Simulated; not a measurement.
The cell below belongs to a search over invented structures; it isn't taken from experiment.

Input and command of a plane-wave DFT calculation:

```yaml
crystal:
  lattice:
    - [6.49753015, 0.0, 0.0]
    - [-3.24876507, 5.62702617, 0.0]
    - [0.0, 0.0, 4.88963091]
  atoms:
    - { symbol: Yb, position: [0.33333333, 0.66666667, 0.0], spin: 1.0 }
    - { symbol: Yb, position: [0.66666667, 0.33333333, 0.0], spin: 1.0 }
    - { symbol: Se, position: [0.33333333, 0.66666667, 0.5] }
    - { symbol: Se, position: [0.66666667, 0.33333333, 0.5] }
    - { symbol: Se, position: [0.0, 0.0, 0.75209086] }
    - { symbol: Se, position: [0.0, 0.0, 0.24790914] }
basis:
  ecutwfc: 420
kpoints:
  mp_grid: { grid: [3, 3, 3] }
hamiltonian:
  xc: pbe
scf:
  occupations: { method: gaussian, width: 0.2 }
  lower_state_search: "off"
output:
  forces: true
  stress: true
  eigenvalues: true
  populations: true
magnetization:
  spin_polarized: true
relax:
  adjacent_minimum: "off"
  f_tol: 0.08
  max_steps: 16
  cell: { stress_tol: 0.8 }
```

```bash
dft run input.yaml --threads 1 --pin off --max-ram 2560MiB --backend cpu --events-out ev --progress --plain --runs-dir out
```

Processor: Arm Neoverse V1, 1 thread, on a host shared with other jobs.

Estimate time, memory and problem size.

About 3 min, peak memory 0.55 GiB. It solves 69 bands at 6 k points (after reduction by symmetry) with about 3043 plane waves (on the last cell), in 122 SCF iterations over 9 ionic steps.
